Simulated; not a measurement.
V₂GeB₂ in space group P-6m2 (No. 187; V on 2h, Ge on 1a, B on 1b, B on 1f) under volume change, PBEsol (plane waves, PAW), shape and atoms relaxed at each volume.

| V (Å³/atom) | E − E(relaxed) (meV/atom) | P (GPa) |
|---|---|---|
| 9.379 | (withheld) | (withheld) |
| 9.688 | 28.0 | 15.34 |
| 9.997 | 6.6 | 7.05 |
| 10.307 | 0.0 | -0.01 |
| 10.616 | 6.0 | -6.01 |
| 10.925 | (withheld) | (withheld) |
| 11.234 | 48.4 | -15.44 |

Problem. Complete the blanks.

Solution. 
- 10.925, E − E(relaxed) (meV/atom): 22.6
- 10.925, P (GPa): -11.12
- 9.379, E − E(relaxed) (meV/atom): 66.7
- 9.379, P (GPa): 25.08

Problem. What does a third-order Birch–Murnaghan fit give for V₀, B₀ and B′?

Solution. V₀ = 10.31 Å³/atom, B₀ = 216 GPa, B′ = 4.4.

The start of the workflow was typed in or built on a structure type; neither database checked (COD, Materials Project) lists it. Its standing as an ambient phase is unchecked. The cell was relaxed with PBEsol under the symmetry of its start; whether a distortion lowers the energy is not shown. The workflow began spin-polarised and lost its moments.

Potentials: the earlier of the program's two PAW sets. The files were generated under PBE; for other functionals the program regenerates the frozen cores, and for LDA and PBEsol the local potential too.
